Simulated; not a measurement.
Ag:
```
CELL_PARAMETERS angstrom
      1.40764     0.81270     7.00071
     -1.40764     0.81270     7.00071
      0.00000    -1.62540     7.00071
ATOMIC_POSITIONS crystal
  Ag 0.00000 0.00000 0.00000
  Ag 0.77769 0.77769 0.77769
  Ag 0.22231 0.22231 0.22231
```

Relaxed with LDA. Special points in fractions of this cell's reciprocal vectors: Γ (0.000, 0.000, 0.000); T (0.500, 0.500, 0.500); H2 (0.824, 0.176, 0.500); H0 (0.500, -0.176, 0.176); L (0.500, 0.000, 0.000); S0 (0.338, -0.338, 0.000); S2 (0.662, 0.000, 0.338); F (0.500, 0.000, 0.500).

Problem. List the band energies nearest the Fermi level at these points for LDA (plane waves, PAW).

Solution. In eV from the Fermi level; about four levels below and three above (degenerate sets whole), none deeper than 8.9 eV; points with the same levels are listed once.

```csv
k,below,above
Γ,-3.41 -3.41 -3.28 -3.28,7.95 7.98 15.57
T,-3.77 -3.77 -3.11 -3.11 -0.83,3.59 14.03 14.17
H2,-3.65 -3.25 -3.24 -3.12,3.52 3.53 3.65
L,-2.90 -2.86 -2.85 -0.25,1.07 1.32 5.19
S0,-3.66 -3.28 -3.17 -3.15,3.45 3.52 3.61
F,-2.90 -2.90 -2.82 -0.03,0.46 1.58 4.39
```

Space group R-3m (9R (Sm type)). The workflow started from a Materials Project entry (that database holds measured and hypothetical structures alike); the Crystallography Open Database copy checked does not list it. It is not the phase usual at ambient conditions (space group No. 225). The LDA relaxation kept the symmetry of its start; whether a distortion lowers the energy is not shown. No spin polarisation was allowed. Spin–orbit coupling is left out wherever it is not named.

Potentials: the later of the program's two PAW sets.
